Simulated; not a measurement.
NaH (rock salt, Fm-3m) under volume change, DFT-r²SCAN with PAW potentials, scaled uniformly.

| V (Å³/atom) | E − E(relaxed) (meV/atom) | P (GPa) | gap on the k-mesh (eV) |
|---|---|---|---|
| 12.538 | 9.9 | 2.75 | 4.59 |
| 12.951 | 4.2 | 1.70 | 4.53 |
| 13.365 | 1.0 | 0.79 | 4.47 |
| 13.778 | 0.0 | 0.00 | 4.42 |
| 14.191 | 0.9 | -0.68 | 4.36 |
| 14.605 | 3.4 | -1.27 | 4.31 |
| 15.018 | 7.4 | -1.79 | 4.26 |

What does a third-order Birch–Murnaghan fit give for V₀, B₀ and B′?

V₀ = 13.78 Å³/atom, B₀ = 24.4 GPa, B′ = 3.7.

How does the gap respond to pressure near equilibrium?

dE_g/d ln V ≈ -1.8 eV, so dE_g/dP = −(dE_g/d ln V)/B₀ ≈ 75 meV/GPa (for the gap sampled on this mesh).

The r²SCAN relaxation kept the symmetry of its start; phonons on a q-mesh show no instability.

Potentials: the later of the program's two PAW sets.
